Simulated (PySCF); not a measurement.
# BeClF (SMILES [F][Be][Cl]): properties at several levels of theory

**Molecular properties.** Dipole moment: 0.23 D (B3LYP/def2-TZVPD, PySCF) [1]. Dipole moment: 0.22 D (PBE/def2-TZVPD, PySCF) [1]. Highest occupied level: -9.53 eV (B3LYP/def2-TZVPD, PySCF) [1]. Highest occupied level: -8.39 eV (PBE/def2-TZVPD, PySCF) [1]. Mean static polarisability: 28.0 bohr³ (B3LYP/def2-TZVPD, PySCF) [1]. Mean static polarisability: 29.2 bohr³ (PBE/def2-TZVPD, PySCF) [1]. Orbital gap: 8.51 eV (B3LYP/def2-TZVPD, PySCF) [1]. Orbital gap: 7.00 eV (PBE/def2-TZVPD, PySCF) [1].

[1] gas phase, geometry PBE-D3(BJ)/def2-TZVP.

Each value carries the errors of the level beside it; levels differ from row to row.
